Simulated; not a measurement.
NaYS2 in space group R-3m (No. 166; Y on 3b, Na on 3a, S on 6c) at seven volumes, the unnamed program at the PBE level (PAW), shape and atoms relaxed at each. One row is withheld.

```
V (Å³/atom)  P (GPa)  gap on the k-mesh (eV)
-----------  -------  ----------------------
20.902          5.18                    2.12
21.591          3.14                    2.19
22.280             ?                       ?
22.969         -0.01                    2.32
23.658         -1.23                    2.37
24.347         -2.29                    2.42
25.036         -3.15                    2.46
```

Problem. Fit the shown pressures and predict the withheld one.

Solution. P = (3/2)B₀(x^(7/2) − x^(5/2))[1 + (3/4)(B′ − 4)(x − 1)] with x = (V₀/V)^(2/3). Least squares on the six rows gives V₀ = 22.962 Å³/atom, B₀ = 44.4 GPa, B′ = 4.57. At V = 22.280, x = 1.0203 and P = 1.43 GPa. The run itself gave 1.43 GPa.

Problem. Do the same for the gap.

Solution. A parabola in y = ln(V/V₀) gives E_g = 2.32 + (1.9)y + (-3)y² eV; at y = -0.0302 that is 2.26 eV. The run gave 2.26 eV.

The workflow started from an entry of the Crystallography Open Database (COD, 302 K). Its standing as an ambient phase is unchecked. The PBE relaxation kept the symmetry of its start; whether a distortion lowers the energy is not shown. No spin polarisation was allowed. Spin–orbit coupling is left out wherever it is not named.

Potentials: the later of the program's two PAW sets.
